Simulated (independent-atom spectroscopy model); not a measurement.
Model calculation of the angle-resolved photoelectron peak ratio of a uniform film on a substrate, with effective attenuation lengths from TPP-2M inelastic mean free paths (nominal band gaps) corrected for elastic scattering by the single-scattering albedo, Dirac-Hartree-Slater cross sections, magic-angle geometry in the dipole approximation. Angles are from the surface normal. Film WSe₂ (8.83 g/cm³) on Al₂O₃ (3.95 g/cm³), photon energy 9251.7 eV, peaks W 3p3/2 (film) and Al 1s (substrate).

Attenuation lengths: 7.88 nm for the film peak in the film, 8.61 nm for the substrate peak in the film and 12.7 nm in the substrate.

Q: The model is R = R∞·[1 − exp(−d/(L_f cos θ))]/exp(−d/(L_s cos θ)), with L_f and L_s the lengths of the film and substrate peaks in the film, and R∞ = 1.347 the ratio of the two bulk signals. How thick is the film?

```
emission angle (°)  film/substrate ratio
                 0                 0.445
                10                 0.453
                20                 0.478
                30                 0.524
                40                 0.605
                45                 0.664
                50                 0.745
                55                 0.856
```

A: d = 2.3 nm. At normal emission 1 − exp(−d/L_f) = 0.253 and exp(−d/L_s) = 0.766, which gives R ≈ 0.445.
